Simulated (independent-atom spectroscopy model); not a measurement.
Cs₂PbI₂Cl₂: neutron scattering length density

Material: Cs₂PbI₂Cl₂, density 4.087 g/cm³ (from a DFT-relaxed cell). Calculated from tabulated bound coherent scattering lengths (real part) and cross sections, with absorption scaled as 1/v; nuclear scattering only.

Input settings:

```yaml
task: "neutron"
elements: ["Cs", "Pb", "I", "Cl"]
counts: [2, 1, 2, 2]
density: 4.087   # g/cm^3
wavelength: 10.0   # A
hydrogen: "none present"
```

Wavelength 10 Å.

- Scattering length density: 1.54 × 10⁻⁶ Å⁻²
- Critical q: 0.00880 Å⁻¹
- Absorption coefficient: 2.36 cm⁻¹
- Incoherent coefficient: 0.0359 cm⁻¹
- N × coherent cross section (no crystal structure): 0.150 cm⁻¹
- 1/e length, absorption and incoherent: 4.18 mm
- X-ray scattering length density at Cu Kα (rₑNΣf₁, Henke): 28.5 × 10⁻⁶ Å⁻²
